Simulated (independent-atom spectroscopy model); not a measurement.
**X-ray reflectivity of C / Al₂O₃**

Calculated: specular X-ray reflectivity by Parratt recursion with Névot-Croce roughness and Henke factors; no beam divergence or background; θ is the grazing angle of incidence, not 2θ. Photon energy 8047.8 eV; layers from the top.

```
layer  density (g/cm³)  thickness (nm)  roughness of its top (nm)
    C             2.01            4.87                       0.55
Al₂O₃             3.95       substrate                       0.98
```

(θ (°), log₁₀ R): (0.100, 0.00), (0.150, 0.00), (0.200, -0.01), (0.250, -0.01), (0.300, -0.67), (0.350, -1.59), (0.400, -2.34), (0.450, -3.23), (0.500, -5.69), (0.550, -3.80), (0.600, -3.41), (0.650, -3.28), (0.700, -3.25), (0.750, -3.27), (0.800, -3.33), (0.850, -3.43), (0.900, -3.54), (0.950, -3.68), (1.000, -3.84), (1.050, -4.02), (1.100, -4.22), (1.150, -4.44), (1.200, -4.67), (1.250, -4.90), (1.300, -5.10), (1.350, -5.24), (1.400, -5.32), (1.450, -5.34), (1.500, -5.36), (1.550, -5.38), (1.600, -5.42), (1.650, -5.48), (1.700, -5.55), (1.750, -5.63), (1.800, -5.73), (1.850, -5.83), (1.900, -5.95), (1.950, -6.06), (2.000, -6.18), (2.050, -6.30), (2.100, -6.42), (2.150, -6.52), (2.200, -6.63), (2.250, -6.73), (2.300, -6.82), (2.350, -6.91), (2.400, -7.01), (2.450, -7.10), (2.500, -7.20), (2.550, -7.29), (2.600, -7.39), (2.650, -7.50), (2.700, -7.60), (2.750, -7.70), (2.800, -7.81), (2.850, -7.92), (2.900, -8.03), (2.950, -8.14), (3.000, -8.24), (3.050, -8.35)

The reflectivity stays below one half from 0.3° on. Away from its ends the grid shows 1 minimum deeper than 0.02 in log₁₀ R, and log₁₀ R is -8.4 at 3.05°.
